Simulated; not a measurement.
**NaFeO2-type LiCmTe2**

The computed numbers are results of PBE+U (U_eff = 4 eV on Cm 5f), scalar-relativistic (collinear spin) in a plane-wave PAW code at 420 eV, 8×8×8 k-mesh, Gaussian smearing of 0.05 eV; PAW files: the program's generated set soft_2.

```
Li Cm Te
1.0
     2.21382    1.27815    7.09216
    -2.21382    1.27815    7.09216
     0.00000   -2.55630    7.09216
Li Cm Te
1 1 2
Direct
  0.50000 0.50000 0.50000
  0.00000 0.00000 0.00000
  0.24669 0.24669 0.24669
  0.75331 0.75331 0.75331
```

This is a trial structure made by placing the elements on a prototype's sites, so it needn't be the stable form.

The geometry is fixed. Moments are started on Cm in several ways. q is the propagation vector of an order in a doubled cell, in units of this cell's reciprocal vectors; doubled cells take an equivalent mesh or are counted from a ferromagnetic run in the same cell, unless said otherwise. Energies count from the first row, the state in which the cell was relaxed.

The starts:
- ferromagnetic
- no spin polarisation
- antiparallel, q = (0, 0, 1/2)
- antiparallel, q = (0, 1/2, 1/2)
- antiparallel, q = (1/2, 1/2, 1/2)

Task: Which start ends lowest?

Result: None is resolved: all magnetic starts end within 0.4 meV/atom of each other.

```csv
start,largest typed moment (μB),ΔE (meV/atom),gap on the mesh (eV),P (GPa),final spin moments (μB)
ferromagnetic,7.60*,0.0,0.48,0.0,Cm 6.91
no spin polarisation,0.00,1634.8,metal,-0.5,none
"antiparallel, q = (0, 0, 1/2)",7.00*,0.2,0.95,0.0,"Cm 6.90, -6.90"
"antiparallel, q = (0, 1/2, 1/2)",7.00*,0.2,0.94,0.0,"Cm 6.90, -6.90"
"antiparallel, q = (1/2, 1/2, 1/2)",7.00*,-0.2,0.85,0.0,"Cm 6.91, -6.91"
```

A star marks runs that didn't start from the typed moments alone: they went on from the state of an earlier run.

The row without spin polarisation prices the pairing of the open shell's electrons, in one of several fillings that the shell can take under U, not a magnetic ordering energy.

Only orders that fit these small cells were tried, so the real crystal's order may be another.

Hund's first rule gives Cm³⁺ with 7 f electrons 7 unpaired spins, a spin moment of 7 μB; the run has 6.91 μB on Cm (atomic spheres) and 7.08 f electrons on orthogonalised orbitals. The moment is close to the ion's, so in this run the shell is localised and nearly fully polarised.

Scalar-relativistic only: spin–orbit splittings of the heavy atoms' levels are missing. Site moments are of spin, integrated over atomic spheres.

The open shells may stand above their lowest state.

Cost: 7 of the runs behind this (inputs of 4 to 8 atoms) needed 29 s to 2.7 min of wall time each (median 60 s), on 2 threads (processor not recorded). For example: PBE+U fixed-volume relaxation (4 atoms), 56 s; PBE+U single point (5 runs, 4 to 8 atoms), 29 s to 2.7 min each. The times give a sense of scale, and aren't a controlled comparison. The program was a development build.
